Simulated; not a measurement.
Ta2Se in space group P4/nmm (No. 129; Ta on 2c, Ta on 2c, Se on 2c) is relaxed with PBE in a plane-wave PAW code. What lattice parameters of the conventional cell result?

a = 3.390 Å, c = 10.676 Å.

Give the free coordinates with the occupied sites.

In one choice of origin and axes:

```csv
atom,site,symmetry,x,y,z
Ta,2c,4mm,0.0000,0.5000,0.2241
Ta,2c,4mm,0.5000,0.0000,0.0714
Se,2c,4mm,0.5000,0.0000,0.3407
```

Is it a metal or does it have a gap at this level?

No gap at this level.

The first step of the workflow began from a Materials Project structure, measured or hypothetical; the Crystallography Open Database files this formula in space group No. 129, but the cells were not matched. Whether it is the stable phase at ambient conditions was not checked. The cell was relaxed with PBE under the symmetry of its start; whether a distortion lowers the energy is not shown. The run is not spin-polarised. A crystal of weakly bound layers computed without a dispersion correction: the cell and the soft elastic constants depend strongly on that. Scalar-relativistic: spin–orbit coupling is off unless named, which matters more the heavier the elements.

Potentials: the earlier of the program's two PAW sets.
